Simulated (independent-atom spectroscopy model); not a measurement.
Model calculation of the refractive index n = 1 − δ + i β from Henke atomic scattering factors, independent atoms; the tables cover 30 eV to 30 keV.

The intended calculation: CsBaPS₄, density 3.345 g/cm³, photon energy 1486.7 eV.

**Question.** This was typed. What does the program do?

```yaml
formula: CsBaPS4
density: -3.345   # g/cm3
photon_energy: 1486.7   # eV
```

**Answer.** It refuses the input: density must be positive. The density has a minus sign. The sound input gives δ = 2.400e-04 and β = 6.980e-05.
